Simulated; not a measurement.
Relaxation of a relaxed BaS2 cell squeezed uniformly to 80 % of its volume; 6 atoms in the cell, which starts as C2/c (No. 15), mS12; a = 8.650 Å, b = 4.462 Å, c = 8.443 Å, α = 90.00°, β = 118.01°, γ = 90.00°. Calculation: PBE (plane waves to 420 eV, PAW, scalar-relativistic). Γ-centred k-mesh 6×6×3 on the run's cell (coarser than for final values), Fermi–Dirac smearing 0.05 eV. This is the first round of the run.

The optimiser's lines from the output (shortened; P is positive under compression):

```
relax step   1: F+E_penalty+E_count = -15514.63538012 eV  Δ(F+E_penalty+E_count) = +0.000e0 eV  max|allowed force component| = 1.894e0 eV/Å  Δτ_max = 0.0000 Å  P = +15.582 GPa  Ω = 143.837 Å³  (6 SCF iters, dr2 threshold 1.00e-7 eV, accepted)
relax step   2: F+E_penalty+E_count = -15515.87505285 eV  Δ(F+E_penalty+E_count) = -1.240e0 eV  max|allowed force component| = 4.820e-1 eV/Å  Δτ_max = 0.0180 Å  P = +4.420 GPa  Ω = 164.440 Å³  (6 SCF iters, dr2 threshold 6.00e-7 eV, accepted)
relax step   3: F+E_penalty+E_count = -15516.04721957 eV  Δ(F+E_penalty+E_count) = -1.722e-1 eV  max|allowed force component| = 8.438e-2 eV/Å  Δτ_max = 0.0047 Å  P = +1.147 GPa  Ω = 174.651 Å³  (6 SCF iters, dr2 threshold 6.00e-7 eV, accepted)
relax step   4: F+E_penalty+E_count = -15516.05036220 eV  Δ(F+E_penalty+E_count) = -3.143e-3 eV  max|allowed force component| = 7.336e-2 eV/Å  Δτ_max = 0.0537 Å  P = -0.109 GPa  Ω = 180.892 Å³  (6 SCF iters, dr2 threshold 6.00e-7 eV, accepted)
relax step   5: F+E_penalty+E_count = -15516.06454763 eV  Δ(F+E_penalty+E_count) = -1.419e-2 eV  max|allowed force component| = 1.725e-2 eV/Å  Δτ_max = 0.0374 Å  P = +0.076 GPa  Ω = 179.342 Å³  (7 SCF iters, dr2 threshold 4.20e-7 eV, accepted)
relax step   6: F+E_penalty+E_count = -15516.06448734 eV  Δ(F+E_penalty+E_count) = +6.029e-5 eV  max|allowed force component| = 1.142e-2 eV/Å  Δτ_max = 0.0060 Å  P = +0.005 GPa  Ω = 179.574 Å³  (5 SCF iters, dr2 threshold 2.33e-8 eV, rejected (line search))
relax step   7: F+E_penalty+E_count = -15516.06465794 eV  Δ(F+E_penalty+E_count) = -1.103e-4 eV  max|allowed force component| = 2.426e-3 eV/Å  Δτ_max = 0.0018 Å  P = +0.013 GPa  Ω = 179.558 Å³  (8 SCF iters, accepted)
relax step   8: F+E_penalty+E_count = -15516.06466457 eV  Δ(F+E_penalty+E_count) = -6.635e-6 eV  max|allowed force component| = 6.744e-4 eV/Å  Δτ_max = 0.0004 Å  P = -0.000 GPa  Ω = 179.613 Å³  (4 SCF iters, dr2 threshold 1.56e-9 eV, accepted)
relax step   9: F+E_penalty+E_count = -15516.06808885 eV  Δ(F+E_penalty+E_count) = -3.424e-3 eV  max|allowed force component| = 7.779e-4 eV/Å  Δτ_max = 0.0000 Å  P = +0.035 GPa  Ω = 179.613 Å³  stress off target by 3.70e-2 GPa  SCF on the basis re-selected at this cell (its energy is not comparable with the rows above)  (6 SCF iters)
relax step  10: F+E_penalty+E_count = -15516.06810717 eV  Δ(F+E_penalty+E_count) = -1.832e-5 eV  max|allowed force component| = 3.781e-4 eV/Å  Δτ_max = 0.0004 Å  P = +0.001 GPa  Ω = 179.789 Å³  (5 SCF iters, dr2 threshold 3.42e-9 eV, accepted)
relax step  11: F+E_penalty+E_count = -15516.06810968 eV  Δ(F+E_penalty+E_count) = -2.516e-6 eV  max|allowed force component| = 3.795e-4 eV/Å  Δτ_max = 0.0000 Å  P = +0.001 GPa  Ω = 179.789 Å³  stress off target by 2.17e-3 GPa  SCF on the basis re-selected at this cell (its energy is not comparable with the rows above)  (4 SCF iters)
```

From the first to the last row the energy changes by -0.24 eV/atom and the volume by +25.0 %. The last row is marked as not comparable with the walk above it, whose basis was carried along; it does compare with step 1, since both stand on a basis selected at the nominal cutoff for their own cell.

Step 6 was rejected by the optimiser.

Later rounds, restarted from the end of this one on a renewed k-mesh, logged 2 more steps and released under 1 meV/atom more. The final structure after all rounds: C2/c (No. 15), mS12; a = 9.3158 Å, b = 4.8075 Å, c = 9.0910 Å, α = γ = 90.00°, β = 117.97°. Between re-selections the logged energies stand on a plane-wave basis carried along with the cell. The relaxed cell holds bonded S–S pairs (2.13 Å). No spin polarisation in the result.

The run could not lose the symmetry of its start.
